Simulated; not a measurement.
The computed numbers are results of PBE+U (U_eff = 6 eV on X's open shell), scalar-relativistic (collinear spin) in a plane-wave PAW code at 420 eV, 6×6×6 k-mesh, Gaussian smearing of 0.05 eV. The datasets are the program's generated set soft_2.

A crystal of composition XZn3, relaxed at this level of theory, gives this pattern between 10° and 80°.

Cu Kα1 powder pattern (kinematic, no thermal factors).
| 2θ (°) | relative intensity |
| --- | --- |
| 19.83 | 14 |
| 28.19 | 12 |
| 34.71 | 100 |
| 40.29 | 50 |
| 45.29 | 7 |
| 49.90 | 5 |
| 58.29 | 32 |
| 62.21 | 4 |
| 65.99 | 2 |
| 69.66 | 37 |
| 73.24 | 11 |
| 76.76 | 2 |

Problem. Which lattice and cell does the pattern come from?

Solution. Cubic, space group Pm-3m (No. 221), a = 4.473 Å, b = 4.473 Å, c = 4.473 Å, α = 90.00°, β = 90.00°, γ = 90.00°. The line positions fix the lattice at most, not the space group, and lines under 1 % of the strongest aren't listed; this is the group of the computed cell.

A compound XZn3 has these computed properties.

- Band gap: zero (metallic)
- Density of states at the Fermi level: 0.67 states/(eV·atom)
- Magnetic state: ferromagnetic
- Site spin moments: X 6.95; Zn 0.06 μB
- Spin moment of the cell: 7.56 μB
- Bader charges: X 1.03; Zn -0.34 e
- f electrons (orthogonalised atomic orbitals): X 6.97
- Bulk modulus (Birch–Murnaghan): 36 GPa
- Pressure derivative B0′: 5.5

Sites: X on 1a, Zn on 3c.

Problem. Which element is X?
A. Eu
B. Tb
C. Gd
D. Pm

Solution. A. X is Eu, so the compound is EuZn3.

The cell came from substitution into a structure type; no database entry of this phase was matched, which doesn't show that none exists.

These numbers lack spin–orbit coupling. The run wasn't fully tested for a lower electronic state. Site moments are of spin, integrated over atomic spheres. The moments were started parallel, and the real magnetic order may be another.

Cost: 8 of the runs behind this (inputs of 4 atoms) took 7.8 to 25 s of wall time each (median 8.6 s), on 2 threads of Arm Neoverse V2. Launch command: `dft run input.yaml --threads 2 --pin off --max-ram 2662MiB --backend cpu --events-out ev --progress --plain --runs-dir out`. The hosts were shared with other jobs. The program was a development build.
